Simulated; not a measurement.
**Data sheet: BaTiO₃ (DFT)**

BaTiO3:
```xyz
10
Lattice="5.8305 0.0000 0.0000 -2.9152 5.0493 0.0000 0.0000 0.0000 5.0928" Properties=species:S:1:pos:R:3 pbc="T T T"
Ba     0.0000     3.3662     3.8196
Ba     2.9152     1.6831     1.2732
Ti     0.0000     0.0000     0.0000
Ti     0.0000     0.0000     2.5464
O      0.0000     1.5144     1.2732
O      1.6038     4.2921     1.2732
O     -1.6038     4.2921     1.2732
O      2.9152     3.5350     3.8196
O      1.3115     0.7572     3.8196
O      4.5190     0.7572     3.8196
```

Space group P6_3/mmc (No. 194); conventional cell a = b = 5.8305 Å, c = 5.0928 Å, α = β = 90.00°, γ = 120.00°.

Method: plane-wave PAW PBE. Geometry: relaxed at this level of theory. Other levels are named where they apply.

### Cell and energy

Volume per atom: 14.99 Å³
Density: 5.17 g/cm³
Formation energy from the elements (no fitted shifts): -2.94 eV/atom

### Electronic structure

* **Band gap**: 1.72 eV (direct)
* **Valence-band maximum**: at Γ
* **Conduction-band minimum**: at Γ
* **Electron effective mass**: 0.56, 1.3, 1.3 mₑ (principal values)
* **Hole effective mass**: 3.0 along z (mₑ)

### Mechanics

* **Bulk modulus (Birch–Murnaghan fit)**: 75.3 GPa
* **Pressure derivative B′**: 4.7

A made-up cell: these elements were put on the sites of a structure type; the Crystallography Open Database files this formula in space group No. 194, but the cells were not matched. It is not the phase usual at ambient conditions (space group No. 99). The cell was relaxed with PBE under the symmetry of its start; its stability against distortions is not shown here. The run is not spin-polarised. The references are the lowest solids computed at this level, not always the standard phases (solids in place of the gases). Spin–orbit coupling is left out wherever it is not named.

Potentials: the later of the program's two PAW sets.
